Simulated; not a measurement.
Given:

Al₂CdS₄:
```
Al2CdS4
1.0
   -2.81720     2.81720     5.13641
    2.81720    -2.81720     5.13641
    2.81720     2.81720    -5.13641
Al Cd S
2 1 4
Cartesian
  0.00000   0.00000   5.13641
  2.81720   0.00000   2.56820
  0.00000   0.00000   0.00000
  4.05719   1.48599   1.37480
 -1.23999   1.33120   6.51120
  1.48599   1.57721  -1.37480
  1.33120   1.23999   3.76161
```

This is the PBE-relaxed structure. x, y and z are the axes in which the lattice vectors are written.

All from PBE (plane waves, PAW), unless another level is named. Predict the weight of the conduction-edge state by species (Voronoi cells).

S 48 %, Cd 32 %, Al 20 %.

Next, the valence-band maximum?

off the standard path, at k = (0.219, -0.219, 0.333).

What about the conduction-band minimum?

at Γ.

Predict the weight of the valence-edge state by species (Voronoi cells).

S 89 %, Al 7 %, Cd 5 %.

Space group I-4. The cell is a constructed one: a structure type filled with these elements; the Crystallography Open Database files this formula in space group No. 82, but the cells were not matched. Its standing as an ambient phase is unchecked. Symmetry was held in the PBE relaxation; whether a distortion lowers the energy is not shown. Scalar-relativistic: spin–orbit coupling is off unless named, which matters more the heavier the elements.

Potentials: the later of the program's two PAW sets.
